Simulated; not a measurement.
SiRu (P2_13), relaxed and computed with several functionals (plane waves, PAW).

| functional | a (Å) | gap (eV) | ΔH_f (eV/atom) | B₀ by P(V) fit (GPa) | electron conductivity mass (mₑ) |
|---|---|---|---|---|---|
| r²SCAN | 4.705 | 0.29 | -0.66 | 222 | 1.0 |
| LDA | 4.664 | 0.22 | -0.70 | 237 | 0.88 |
| PBEsol | ? | ? | ? | ? | ? |

Q: What belongs in the gaps?

A: 
- PBEsol, a (Å): 4.690
- PBEsol, gap (eV): 0.22
- PBEsol, ΔH_f (eV/atom): -0.71
- PBEsol, B₀ by P(V) fit (GPa): 230
- PBEsol, electron conductivity mass (mₑ): 0.91

All cells were relaxed under the symmetry of their starts (and spin orders); stability against distortions was not tested throughout. Rows with no word on spin ran without spin polarisation. Spin–orbit coupling is left out wherever it is not named.

Potentials: the later of the program's two PAW sets.

The program is a plane-wave DFT code.

Formation energies count from the lowest solids of the elements computed at the same level, not from gases.
